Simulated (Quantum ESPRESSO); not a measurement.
# Kohn-Sham bands of WS$_{2}$ monolayer

```yaml
crystal:
  lattice:
    - [3.18422, 0.00000, 0.00000]
    - [-1.59211, 2.75762, 0.00000]
    - [0.00000, 0.00000, 17.11998]
  atoms:
    - { symbol: W, position: [0.66667, 0.33333, 0.00000] }
    - { symbol: S, position: [0.33333, 0.66667, 0.90888] }
    - { symbol: S, position: [0.33333, 0.66667, 0.09112] }
```

Materials Project entry mp-224; symmetrised, unrelaxed at this level. Computed values, not measurements, from PBEsol: Quantum ESPRESSO (norm-conserving PseudoDojo potentials, cutoff 60 Ry, no spin polarisation, no spin-orbit coupling) on a Γ-centred 12×12×1 mesh, then Wannier90. Density: 12×12×1 mesh, cold smearing 0.01 Ry. The layer is cut from the bulk entry, unrelaxed, and repeats every 17.1 Å along c. Spin-orbit coupling is left out although heavy elements are present.

Energies are relative to the valence-band maximum; weights are on the orthonormalised atomic waves of the pseudopotential files, averaged over the group. 26 electrons a cell are treated as valence.

```
bands  from (eV)  to (eV)  filling  weight on atomic waves
-----  ---------  -------  -------  ----------------------
1         -73.99   -73.97   filled                       …
2–4       -38.40   -38.07   filled                       …
5–6       -14.76   -12.18   filled                       …
7–13       -6.51     0.00   filled                       …
```

Which atomic shells make up each group?


- 1, weight on atomic waves: W 5s 97 %
- 2–4, weight on atomic waves: W 5p 98 %
- 5–6, weight on atomic waves: S 3s 77 %, W 5d 11 %, W 6s 8 %
- 7–13, weight on atomic waves: S 3p 60 %, W 5d 32 %

The Kohn-Sham gap over both meshes and the path is 1.77 eV.
